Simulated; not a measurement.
Input file for the unnamed code:

Unnamed-code input:
```yaml
crystal:
  lattice:
    - [4.0243866836, 0.0, 0.0]
    - [0.0, 4.0243866836, 0.0]
    - [0.0, 0.0, 4.0243866836]
  atoms:
    - { symbol: K, position: [0.5, 0.5, 0.5] }
    - { symbol: Ta, position: [0.0, 0.0, 0.0] }
    - { symbol: O, position: [0.0, 0.5, 0.0] }
    - { symbol: O, position: [0.5, 0.0, 0.0] }
    - { symbol: O, position: [0.0, 0.0, 0.5] }
kpoints:
  mp_grid: { grid: [7, 7, 7] }
  band_path:
    path:
      - [[0.0, 0.0, 0.0], [0.0, 0.5, 0.0], [0.5, 0.5, 0.0], [0.0, 0.0, 0.0], [0.5, 0.5, 0.5], [0.0, 0.5, 0.0]]  # Γ-X-M-Γ-R-X
      - [[0.5, 0.5, 0.5], [0.5, 0.5, 0.0]]  # R-M
      - [VBM, CBM]
    npoints: 18
basis: { xc_grid: 2 }
hamiltonian:
  xc: pbe
  pseudopotentials: { kind: paw }
scf:
  n_extra_bands: 10
  convergence: { dr2_threshold: 0.0000000001 }
  occupations: { method: fixed }
checkpoint: { write: static.run }
output:
  forces: true
  stress: true
  eigenvalues: true
  cutoff_correction: 700 eV
  dos:
    e_range: [-15.0, 12.0]
    de: 0.05
    nscf_kmesh: { grid: [11, 11, 11] }
    projected: { site_lists: { cell: [K, O, Ta] } }
```

Output (shortened):

```
Pseudopotentials: kind: paw
Pseudopotential: K, paw, valence charge 9
Pseudopotential: Ta, paw, valence charge 13
Pseudopotential: O, paw, valence charge 6
Functional definition: PBE
Crystal: 5 atoms, lattice volume = 65.178 Å³
Basis set: ecut = 420 eV, 1309 PW (Γ), exchange–correlation on 54×54×54 points (8 copies of the dense FFT grid, shifted against one another)
Bands: 30, of which v1, the nominal top of the filled ones, is band 20 counted from 1 (19 counted from 0)
Symmetry: 48 space group operations
Space group: Pm-3m (ITA 221), of the structure as read, at distance tolerance 4.0e-5 Å
k-points: 20 of 343
Initial wavefunctions: pseudopotential atomic-orbital guess
Eigensolver: davidson
Functional: x = pbe(κ = 0.804, μ = 0.2195149727645171), c = pbe(β = 0.06672455060314922)
SCF iter   1: F=—  HF=-13178.229740 eV  |F-HF|=—  |Δ(HF+E_count)|=         —  Δρ=1.01e-3  dr2=2.05e-4  ethr=1.77e-3  ⟨swp⟩=4.6  Hψ=2432  notcnv=0  defer=148
all-band conjugate gradients solve this SCF's bands
preconditioner: auto → Resta (q_TF=auto, 2.515 Å⁻¹)
SCF iter   2: F=—  HF=-13178.230343 eV  |F-HF|=—  |Δ(HF+E_count)|=   6.03e-4  Δρ=4.98e-4  dr2=4.94e-5  ethr=5.12e-7  ⟨swp⟩=2.0  Hψ=1207  notcnv=0  defer=153
SCF iter   3: F=—  HF=-13178.229449 eV  |F-HF|=—  |Δ(HF+E_count)|=   8.94e-4  Δρ=2.54e-4  dr2=1.43e-5  ethr=1.24e-7  ⟨swp⟩=2.1  Hψ=829  notcnv=0  defer=139
SCF iter   4: F=—  HF=-13178.229498 eV  |F-HF|=—  |Δ(HF+E_count)|=   4.91e-5  Δρ=3.09e-5  dr2=4.61e-7  ethr=3.57e-8  ⟨swp⟩=2.0  Hψ=801  notcnv=0  defer=98
SCF iter   5: F=—  HF=-13178.229498 eV  |F-HF|=—  |Δ(HF+E_count)|=   9.24e-8  Δρ=6.41e-6  dr2=2.60e-8  ethr=1.15e-9  ⟨swp⟩=2.4  Hψ=839  notcnv=0  defer=82
SCF iter   6: F=—  HF=-13178.229498 eV  |F-HF|=—  |Δ(HF+E_count)|=   9.10e-9  Δρ=1.89e-6  dr2=1.04e-9  ethr=6.49e-11  ⟨swp⟩=2.0  Hψ=733  notcnv=0  defer=82
SCF iter   7: F=-13178.229498 eV  HF=-13178.229498 eV  |F-HF|=4.73e-11  |Δ(HF+E_count)|=   1.20e-9  Δρ=3.60e-7  dr2=3.95e-11  ethr=1.00e-12  ⟨swp⟩=10.1  Hψ=3234  notcnv=0
SCF 1 converged in 7 iterations: F = -13178.229498 eV  dr2 = 3.95e-11
NSCF: frozen V_eff on 20 k-points
NSCF: frozen V_eff on 20 k-points
NSCF: frozen V_eff on 20 k-points
NSCF: frozen V_eff on 20 k-points
NSCF: frozen V_eff on 4 k-points
NSCF: frozen V_eff on 6 k-points
NSCF: frozen V_eff on 6 k-points
NSCF: frozen V_eff on 6 k-points
NSCF: frozen V_eff on 6 k-points
NSCF: frozen V_eff on 3 k-points
NSCF: frozen V_eff on 129 k-points
NSCF: frozen V_eff on 56 k-points
SCF converged after 7 iterations
Free energy (F): -13178.229498 eV
Harris-Foulkes:  -13178.229498 eV  (|F-HF|=4.73e-11)
Internal energy: -13178.229498 eV  (E = F + TS)
E sigma→0 (E₀):  -13178.229498 eV
Estimated correction to a cutoff of 700 eV: -0.018559 eV
Fermi energy:    8.366016 eV
--- Per-component energies (eV) ---
  E_band       = -266.629361
  E_kinetic    = 1143.462069
  E_local      = -2256.038944  (includes V_loc(G=0)·N_el)
  E_nonlocal   = 170.020010
  E_hartree    = 788.262889
  E_xc         = -575.381234
  E_vxc        = -651.892020  (∫ρ·V_xc dr)
  E_paw        = -9652.523263  (= ΣΔE_a)
  E_vpaw       = -248.713565  (= ΣTr[D̂ρ^β])
  E_aug_tail   = 0.007418  (compensation charges beyond the density's cutoff)
  E_ewald      = -2796.038444
  E_smearing   =  0.000000  (= −TS)
  E_closure    = 0.000000  (closes the sum)
  Σ components = -13178.229498   (vs F -13178.229498, Δ=0.00e0)
  [band-id]    e_kinetic+e_local+e_nonlocal+2·e_hartree+e_vxc+e_vpaw+e_augmentation_tail = -266.629255   (vs E_band -266.629361, Δ=1.07e-4)
--- Forces (eV/Å), atoms counted from 1 ---
  atom   1  K      0.00000000     0.00000000     0.00000000
  atom   2  Ta     0.00000000     0.00000000     0.00000000
  atom   3  O      0.00000000     0.00000000     0.00000000
  atom   4  O      0.00000000     0.00000000     0.00000000
  atom   5  O      0.00000000     0.00000000     0.00000000
  max |Σ_I F_I| component: 0.0 eV/Å
--- Stress (GPa, compression-positive) ---
        0.002110       0.000000       0.000000
        0.000000       0.002110       0.000000
        0.000000       0.000000       0.002110
  P = ⅓ Tr σ = 0.0021 GPa (0.021 kbar)
  The stress holds the Pulay correction. Without it, at fixed plane waves, as pw.x and ABINIT print it: P = -0.5407 GPa
  The stress includes an estimate of the error left by incomplete SCF convergence (largest component -0.0001 GPa).
--- Band table (eV; the first three rows and the last of 20) ---
  k-point 0: bands = ["-59.2284", "-25.7110", "-25.7110", "-25.7110", "-18.9088", "-9.0084", "-8.3244", "-8.3244", "-2.4511", "-2.4511", "-2.4511", "6.0056", "6.0056", "6.0056", "7.4110", "7.4110", "7.4110", "7.7997", "7.7997", "7.7997", "10.5823", "10.5823", "10.5823", "14.8438", "14.9292", "14.9292", "16.5020", "16.5020", "19.5315", "19.5315"]
  k-point 1: bands = ["-59.2283", "-25.7259", "-25.7104", "-25.7104", "-18.9043", "-8.9538", "-8.3205", "-8.2229", "-2.4445", "-2.4445", "-2.4274", "5.5209", "5.9886", "5.9886", "7.1149", "7.1149", "7.2840", "7.3250", "7.7082", "7.7082", "10.6089", "11.1673", "11.1673", "14.9384", "15.1387", "15.7679", "16.7451", "16.7859", "19.3904", "19.5772"]
  k-point 2: bands = ["-59.2282", "-25.7591", "-25.7090", "-25.7090", "-18.8943", "-8.9000", "-8.3116", "-7.8929", "-2.4296", "-2.4296", "-2.3736", "4.2608", "5.9547", "5.9547", "6.5578", "6.5578", "6.6839", "7.1412", "7.6327", "7.6327", "10.6700", "12.2964", "12.2964", "14.9548", "15.8160", "16.9471", "17.3173", "17.7888", "19.0871", "19.6147"]
  k-point 19: bands = ["-59.2275", "-25.7784", "-25.7783", "-25.7783", "-18.8607", "-7.5753", "-7.5192", "-7.5192", "-2.6578", "-2.6578", "-2.6203", "3.1502", "3.3130", "3.3130", "4.6060", "4.6849", "4.6849", "8.3154", "8.3154", "8.3660", "14.4432", "14.4983", "14.4983", "17.4720", "17.4720", "17.5046", "19.3294", "20.2370", "20.2370", "20.4107"]
  band table: 30 of 30 bands, residual norms ≤ 1.0e-3 eV
```

Cost: roughly 14 core-seconds on shared cores.

The cell was relaxed with PBE under the symmetry of its start. At this level the phase is dynamically unstable (imaginary phonons). No spin polarisation was allowed. Scalar-relativistic: spin–orbit coupling is off unless named, which matters more the heavier the elements.

Potentials: the later of the program's two PAW sets.

The unnamed code is a plane-wave DFT program.
